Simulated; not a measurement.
W₂C (CdI2 type with C on the Cd site, space group P-3m1)

```
W2C
1.0
    3.04152     0.00000     0.00000
   -1.52076     2.63404     0.00000
    0.00000     0.00000     4.64726
C W
1 2
Direct
  0.00000   0.00000   0.00000
  0.33333   0.66667   0.25452
  0.66667   0.33333   0.74548
```

The relaxed cell is deformed in two ways at once: its volume V is scaled, and at that volume it is stretched along z (the c axis of the conventional cell) so that c/a changes. Fractional atomic positions are held.

Calculation: r2SCAN+rVV10 (plane waves to 500 eV, PAW, scalar-relativistic). k mesh 18×18×10 (Γ-centred), Fermi-Dirac smearing 0.05 eV. E stands for the smeared free energy. As the atoms are clamped, bonds stretch with the cell, which overstates energies and stresses. With partly filled bands, the response to shear is sensitive to the k mesh, so small differences along c/a are uncertain. Spin-orbit coupling is left out, though W is heavy. W2C is run without spin polarisation. W2C was placed on the CdI2 prototype, one of several carbon orderings reported for this carbide; the cell is a computed one, not a measured one. W2C was relaxed with its symmetry unable to fall. The last digit holds for this mesh only.

Changes of ΔE (meV/atom) from the point V/V₀ = 1.000, (c/a)/(c/a)₀ = 1.000 when one coordinate moves alone (two changes are said to add if the coupling is within 5 % of the smaller one, nearly so within 20 %):

```
point                               change
----------------------------------  ------
V/V₀ = 1.000, (c/a)/(c/a)₀ = 0.920    53.3
V/V₀ = 1.000, (c/a)/(c/a)₀ = 0.947    22.1
V/V₀ = 1.000, (c/a)/(c/a)₀ = 0.973     5.2
V/V₀ = 0.960, (c/a)/(c/a)₀ = 1.000    23.9
V/V₀ = 0.973, (c/a)/(c/a)₀ = 1.000    10.4
V/V₀ = 0.987, (c/a)/(c/a)₀ = 1.000     2.5
V/V₀ = 1.013, (c/a)/(c/a)₀ = 1.000     2.4
V/V₀ = 1.027, (c/a)/(c/a)₀ = 1.000     9.5
V/V₀ = 1.040, (c/a)/(c/a)₀ = 1.000    20.8
V/V₀ = 1.000, (c/a)/(c/a)₀ = 1.027     4.7
V/V₀ = 1.000, (c/a)/(c/a)₀ = 1.053    17.5
V/V₀ = 1.000, (c/a)/(c/a)₀ = 1.080    36.8
```

### Question
What is the change at V/V₀ = 0.960, (c/a)/(c/a)₀ = 1.053, where both move, and how far is it from the sum?

### Answer
The sum of the single changes is 23.9 + (17.5) = 41.4; the calculation gives 40.0, so the coupling contributes -1.4 (under 20 % of the smaller single change, nearly additive).

(Under strain, the slope of the energy per volume gives the stress and its curvature an elastic modulus.)
